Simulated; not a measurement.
GaIr:
```
CELL_PARAMETERS angstrom
      2.97897     0.00000     0.00000
      0.00000     2.97897     0.00000
      0.00000     0.00000     3.10385
ATOMIC_POSITIONS crystal
  Ga 0.50000 0.50000 0.50000
  Ir 0.00000 0.00000 0.00000
```

Relaxed with PBEsol. Special points in fractions of this cell's reciprocal vectors: Γ (0.000, 0.000, 0.000); X (0.000, 0.500, 0.000); M (0.500, 0.500, 0.000); Z (0.000, 0.000, 0.500); R (0.000, 0.500, 0.500); A (0.500, 0.500, 0.500).

Task: List the band energies nearest the Fermi level at these points for PBEsol with spin–orbit coupling (plane waves, PAW).

Result: In eV from the Fermi level; about four levels below and three above (degenerate sets whole), none deeper than 8.9 eV; points with the same levels are listed once.

```
k                    below                  above
-  -----------------------  ---------------------
Γ  -1.50 -1.50 -0.79 -0.79    2.76 2.76 4.13 4.13
X  -3.29 -3.29 -1.27 -1.27    0.67 0.67 8.45 8.45
M  -2.89 -2.89 -2.58 -2.58    0.10 0.10 3.39 3.39
Z  -1.08 -1.08 -0.07 -0.07  8.78 8.78 10.45 10.45
R  -2.26 -2.26 -0.18 -0.18    2.80 2.80 3.64 3.64
A  -1.60 -1.60 -0.16 -0.16    0.16 0.16 2.20 2.20
```

Space group P4/mmm (nearly CsCl type). A made-up cell: these elements were put on the sites of a structure type; the Crystallography Open Database files this formula in space group No. 221, but the cells were not matched. Whether it is the stable phase at ambient conditions was not checked. The cell is the cubic CsCl type (Pm-3m) stretched along c, which splits points that are equivalent in the cubic cell, such as X and Z; the cubic cell's energy was not compared. The cell was relaxed with PBEsol under the symmetry of its start; of distortions, only those at the zone centre were tested. The run is not spin-polarised.

Potentials: the earlier of the program's two PAW sets. The files were generated under PBE; for other functionals the program regenerates the frozen cores, and for LDA and PBEsol the local potential too.
